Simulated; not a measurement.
CdIn2O4, first-principles data

CdIn2O4:
```
CdIn2O4
1.0
    0.00000     4.54630     4.54630
    4.54630     0.00000     4.54630
    4.54630     4.54630     0.00000
In O Cd
4 8 2
Direct
  0.12500   0.12500   0.12500
  0.62500   0.12500   0.12500
  0.12500   0.12500   0.62500
  0.12500   0.62500   0.12500
  0.36246   0.36246   0.36246
  0.33739   0.88754   0.88754
  0.36246   0.36246   0.91261
  0.88754   0.33739   0.88754
  0.91261   0.36246   0.36246
  0.88754   0.88754   0.88754
  0.36246   0.91261   0.36246
  0.88754   0.88754   0.33739
  0.50000   0.50000   0.50000
  0.75000   0.75000   0.75000
```

Space group Fd-3m (No. 227), spinel; conventional cell a = 9.0926 Å, b = 9.0926 Å, c = 9.0926 Å, α = 90.00°, β = 90.00°, γ = 90.00°.

Method: plane-wave PAW LDA. Structure relaxed to zero pressure with the same functional. Other levels are named where they apply.

Cell and energy:

```
Property                                                      Result
-----------------------------------------------------  -------------
Volume per atom                                             13.42 Å³
Density                                                   7.18 g/cm³
Formation energy from the elements (no fitted shifts)  -1.55 eV/atom
```

Electronic structure:

```
Property                                                Value
----------------------------------------  -------------------
Band gap                                   1.07 eV (indirect)
Valence-band maximum                                     at L
Conduction-band minimum                                  at Γ
Smallest direct gap on the standard path              1.12 eV
Electron effective mass                   0.17 mₑ (isotropic)
```

Mechanics:

```
Property                                                                      Result
--------------------------------------------  --------------------------------------
Bulk modulus (Birch–Murnaghan fit)                                           155 GPa
Pressure derivative B′                                                           4.8
Elastic constants (relaxed ions, GPa)               C11 = 197, C12 = 134, C44 = 62.6
Mechanical stability                          stable (all eigenvalues of C positive)
Hill bulk and shear moduli                                          155 and 47.7 GPa
Young's modulus                                                              130 GPa
Poisson's ratio                                                                 0.36
Debye temperature from the elastic constants                                   364 K
```

Phonons:

```
Quantity                                                                  Result
--------------------------------------------------  ----------------------------
Highest zone-centre frequency (without LO–TO term)                      601 cm⁻¹
Zone-centre stability                                     no imaginary mode at Γ
Dynamical stability on the path                     stable (no imaginary branch)
Zero-point energy                                                  57.7 meV/atom
Vibrational entropy at 300 K                             22.5 J/(K·mol of atoms)
```

The cell was relaxed with LDA under the symmetry of its start. The references are the lowest solids computed at this level, not always the standard phases (solids in place of the gases). Scalar-relativistic: spin–orbit coupling is off unless named, which matters more the heavier the elements.

Potentials: the later of the program's two PAW sets.
